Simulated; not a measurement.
Data:

Ta₂O₅:
```cif
data_O10Ta4
_chemical_formula_sum 'Ta4 O10'
_space_group_name_H-M_alt 'P 1'
_space_group_IT_number 1
_cell_length_a 3.83623
_cell_length_b 13.00339
_cell_length_c 3.87636
_cell_angle_alpha 90.000
_cell_angle_beta 90.000
_cell_angle_gamma 90.000
loop_
_space_group_symop_operation_xyz
  'x, y, z'
loop_
_atom_site_label
_atom_site_type_symbol
_atom_site_fract_x
_atom_site_fract_y
_atom_site_fract_z
_atom_site_occupancy
Ta1 Ta 0.00000 0.14592 0.03003 1
Ta2 Ta 0.00000 0.85408 0.03003 1
Ta3 Ta 0.50000 0.35408 0.96997 1
Ta4 Ta 0.50000 0.64592 0.96997 1
O1 O 0.50000 0.18512 0.00275 1
O2 O 0.50000 0.81488 0.00275 1
O3 O 0.00000 0.31488 0.99725 1
O4 O 0.00000 0.68512 0.99725 1
O5 O 0.00000 0.85075 0.50955 1
O6 O 0.00000 0.14925 0.50955 1
O7 O 0.50000 0.64925 0.49045 1
O8 O 0.50000 0.35075 0.49045 1
O9 O 0.50000 0.50000 0.99373 1
O10 O 0.00000 0.00000 0.00627 1
```

This is the r²SCAN-relaxed structure.

### Question
All from r²SCAN (plane waves, PAW), unless another level is named. Predict the Bader charges.

### Answer
Ta +3.07, O -1.28 to -1.19 e.

Space group Pmmn. The workflow started from a Materials Project entry (that database holds measured and hypothetical structures alike); the Crystallography Open Database copy checked does not list it. COD files the formula under space group No. 49, so this cell is another polymorph or a model. Whether it is the stable phase at ambient conditions was not checked. Symmetry was held in the r²SCAN relaxation; its stability against distortions is not shown here. The run is not spin-polarised. Scalar-relativistic: spin–orbit coupling is off unless named, which matters more the heavier the elements.

Potentials: the later of the program's two PAW sets.
